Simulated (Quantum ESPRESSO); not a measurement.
Field gradients of RbCaCl$_{3}$ from the PAW reconstruction of the field gradient on a scalar-relativistic PBE ground state (a modified build of Quantum ESPRESSO, JTH datasets). The input of pw.x:

```
&CONTROL
  calculation = 'scf'
  prefix = 'x'
  pseudo_dir = './pseudo'
  outdir = './out'
  tprnfor = .true.
/
&SYSTEM
  ibrav = 0
  nat = 10
  ntyp = 3
  ecutwfc = 50
  ecutrho = 200
  occupations = 'fixed'
  nbnd = 44
/
&ELECTRONS
  conv_thr = 1e-11
/
ATOMIC_SPECIES
Rb 85.468 Rb.GGA_PBE-JTH.UPF
Ca 40.078 Ca.GGA_PBE-JTH.UPF
Cl 35.450 Cl.GGA_PBE-JTH.UPF
CELL_PARAMETERS angstrom
    3.804020018834     2.196251981877     6.088933000000
   -3.804020018834     2.196251981877     6.088933000000
   -0.000000000000    -4.392503963753     6.088933000000
ATOMIC_POSITIONS crystal
Rb     0.257980000000     0.257980000000     0.257980000000
Rb     0.757980000000     0.757980000000     0.757980000000
Ca     0.005880000000     0.005880000000     0.005880000000
Ca     0.505880000000     0.505880000000     0.505880000000
Cl     0.253310000000     0.695860000000     0.815460000000
Cl     0.815460000000     0.253310000000     0.695860000000
Cl     0.695860000000     0.815460000000     0.253310000000
Cl     0.315460000000     0.195860000000     0.753310000000
Cl     0.195860000000     0.753310000000     0.315460000000
Cl     0.753310000000     0.315460000000     0.195860000000
K_POINTS automatic
4 4 4 0 0 0
```
Geometry: a computed entry of the Materials Project; it was not checked against measured cells. It is RbCaCl3 in R3c; whether this form has been observed was not checked. Stability against distortions was not tested.

Vzz is the sum of three terms, each taken along its main axis: the smooth valence density, the ions (nucleus and frozen core) with the augmentation charges of all other spheres, and the all-electron minus smooth density in the atom's own sphere. The split hangs on the datasets.  Cores are frozen. Against all-electron runs on small test molecules, this scheme's |Vzz| missed by −3 to −9 % on Cl. Rb, Ca had no test against all-electron runs.

```
site                          smooth valence density  ions and other spheres  own sphere  Vzz (a.u.)
----------------------------  ----------------------  ----------------------  ----------  ----------
Rb (atoms 1, 2)                                0.017                  -0.012         [?]         [?]
Ca (atoms 3, 4)                                0.014                  -0.014         [?]         [?]
Cl (atoms 5, 6, 7, 8, 9, 10)                  -0.192                   0.211         [?]         [?]
```

Task: What belongs in the gaps?

Result: 
- Rb (atoms 1, 2), own sphere: 0.158
- Rb (atoms 1, 2), Vzz (a.u.): 0.162
- Ca (atoms 3, 4), own sphere: 0.040
- Ca (atoms 3, 4), Vzz (a.u.): 0.040
- Cl (atoms 5, 6, 7, 8, 9, 10), own sphere: 0.367
- Cl (atoms 5, 6, 7, 8, 9, 10), Vzz (a.u.): 0.386
